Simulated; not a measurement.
Relaxed-ion elastic tensor of MgSe (rock salt, Fm-3m) in GPa (Voigt order), DFT-PBE with PAW potentials; density 4.10 g/cm³, 20.89 Å³ per atom.

```
 114  33.9  33.9   0.0   0.0   0.0
33.9   114  33.9   0.0   0.0   0.0
33.9  33.9   114   0.0   0.0   0.0
 0.0   0.0   0.0  42.4   0.0   0.0
 0.0   0.0   0.0   0.0  42.4   0.0
 0.0   0.0   0.0   0.0   0.0  42.4
```

Task: Is the crystal mechanically stable?

Result: Yes: the smallest eigenvalue of C is 42.4 GPa.

Task: Work out the Voigt, Reuss and Hill averages.

Result: K_V = 60.6, K_R = 60.6, K_H = 60.6; G_V = 41.4, G_R = 41.4, G_H = 41.4 GPa.

Task: Give Young's modulus, Poisson's ratio, Pugh's ratio and the universal anisotropy index.

Result: E = 9KG/(3K + G) = 101 GPa; ν = 0.22; K/G = 1.46 (brittle by the Pugh limit of 1.75); A_U = 5G_V/G_R + K_V/K_R − 6 = 0.00.

Task: Estimate the sound speeds and the Debye temperature.

Result: v_l = √((K + 4G/3)/ρ) = 5310 m/s, v_t = √(G/ρ) = 3180 m/s, mean 3520 m/s; Θ = (h/k)(3n/4πV)^(1/3) v_m = 380 K.

Task: Give the Zener ratio and Young's modulus along [100], [110] and [111].

Result: A = 2C44/(C11 − C12) = 1.06; 1/E = S11 − 2(S11 − S12 − S44/2)Γ with Γ = 0, 1/4, 1/3 gives 98.5, 102, 103 GPa.

Task: Solve the Christoffel equation for the three sound speeds along [100], [110], [111].

Result: Eigenvalues of C_ijkl n_j n_l equal ρv². In km/s, slowest first: [100] 3.21, 3.21, 5.27; [110] 3.12, 3.21, 5.32; [111] 3.15, 3.15, 5.34.

The cell was relaxed with PBE under the symmetry of its start; phonons on a q-mesh show no instability.

Potentials: the later of the program's two PAW sets.
